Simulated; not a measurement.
Consider the following.

Ir₃W:
```yaml
crystal:
  lattice:
    - [3.85588, 0.00000, 0.00000]
    - [0.00000, 3.85588, 0.00000]
    - [0.00000, 0.00000, 3.85588]
  atoms:
    - { symbol: Ir, position: [0.00000, 0.50000, 0.50000] }
    - { symbol: Ir, position: [0.50000, 0.50000, 0.00000] }
    - { symbol: Ir, position: [0.50000, 0.00000, 0.50000] }
    - { symbol: W, position: [0.00000, 0.00000, 0.00000] }
```

This is the PBEsol-relaxed structure.

Task: All from DFT-PBEsol with PAW potentials, unless another level is named. Estimate the bulk modulus (Birch–Murnaghan fit).

Result: 381 GPa.

Task: Predict the elastic constants (relaxed ions, GPa).

Result: C11 = 629, C12 = 258, C44 = 272.

Space group Pm-3m (Cu3Au type). The cell is a constructed one: a structure type filled with these elements; neither database checked (COD, Materials Project) lists it. COD files the formula under space group No. 194. Its standing as an ambient phase is unchecked. The cell was relaxed with PBEsol under the symmetry of its start; its stability against distortions is not shown here. No spin polarisation was allowed. As this level gives no gap, shear constants depend on the k-mesh and smearing (Fermi–Dirac, 0.1 eV here). Spin–orbit coupling is left out wherever it is not named.

Potentials: the earlier of the program's two PAW sets. The files were generated under PBE; for other functionals the program regenerates the frozen cores, and for LDA and PBEsol the local potential too.
